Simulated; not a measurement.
CdS:
```cif
data_Cd4S4
_chemical_formula_sum 'Cd4 S4'
_space_group_name_H-M_alt 'Fm-3m'
_space_group_IT_number 225
_space_group_name_Hall '-F 4 2 3'
_cell_length_a 5.45346
_cell_length_b 5.45346
_cell_length_c 5.45346
_cell_angle_alpha 90.000
_cell_angle_beta 90.000
_cell_angle_gamma 90.000
loop_
_atom_site_label
_atom_site_type_symbol
_atom_site_symmetry_multiplicity
_atom_site_Wyckoff_symbol
_atom_site_fract_x
_atom_site_fract_y
_atom_site_fract_z
_atom_site_occupancy
Cd1 Cd 4 a 0.00000 0.00000 0.00000 1
S1 S 4 b 0.50000 0.50000 0.50000 1
```
(The calculation used a cell of 2 atoms; values per cell refer to that cell.)

Relaxed with r²SCAN.

Task: Decompose the optical modes at the zone centre into irreducible representations, and say which are infrared and Raman allowed.

Result: Point group m-3m: Γ_opt = T1u. Infrared: T1u. Raman: none.

Task: Assign frequencies (DFPT, DFT-r²SCAN with PAW potentials; without the LO–TO term).

Result: T1u 139 cm⁻¹.

This is a known high-pressure phase of the composition, computed here at zero pressure and temperature. The cell was relaxed with r²SCAN under the symmetry of its start; phonons on a q-mesh show no instability.

Potentials: the later of the program's two PAW sets.
